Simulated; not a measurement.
A starting guess for SiMo2C:

```yaml
crystal:
  lattice:
    - [3.04755, 0.00000, 0.00000]
    - [-1.52378, 2.63926, 0.00000]
    - [0.00000, 0.00000, 13.14887]
  atoms:
    - { symbol: Si, position: [0.66667, 0.33333, 0.25000] }
    - { symbol: Si, position: [0.33333, 0.66667, 0.75000] }
    - { symbol: Mo, position: [0.66667, 0.33333, 0.91065] }
    - { symbol: Mo, position: [0.33333, 0.66667, 0.08935] }
    - { symbol: Mo, position: [0.33333, 0.66667, 0.41065] }
    - { symbol: Mo, position: [0.66667, 0.33333, 0.58935] }
    - { symbol: C, position: [0.00000, 0.00000, 0.00000] }
    - { symbol: C, position: [0.00000, 0.00000, 0.50000] }
```

**Question.** What pressure and largest force component does r²SCAN (plane waves, PAW) find here?

**Answer.** -5.9 GPa and 0.76 eV/Å.

**Question.** Cell and atoms are relaxed under the start's symmetry. What changes?

**Answer.** The volume shrinks by 3.2 % and the energy changes by -49 meV/atom; space group P6_3/mmc. Structure at the end of this first relaxation, on a coarse k-mesh:
```yaml
crystal:
  lattice:
    - [3.10040, 0.00000, 0.00000]
    - [-1.55020, 2.68503, 0.00000]
    - [0.00000, 0.00000, 12.30218]
  atoms:
    - { symbol: Si, position: [0.66667, 0.33333, 0.25000] }
    - { symbol: Si, position: [0.33333, 0.66667, 0.75000] }
    - { symbol: Mo, position: [0.66667, 0.33333, 0.90662] }
    - { symbol: Mo, position: [0.33333, 0.66667, 0.09338] }
    - { symbol: Mo, position: [0.33333, 0.66667, 0.40662] }
    - { symbol: Mo, position: [0.66667, 0.33333, 0.59338] }
    - { symbol: C, position: [0.00000, 0.00000, 0.00000] }
    - { symbol: C, position: [0.00000, 0.00000, 0.50000] }
```

The start of the workflow was typed in or built on a structure type; neither database checked (COD, Materials Project) lists it. Whether it is the stable phase at ambient conditions was not checked. The cell was relaxed with r²SCAN under the symmetry of its start; its stability against distortions is not shown here. The run is not spin-polarised.

Potentials: the later of the program's two PAW sets.
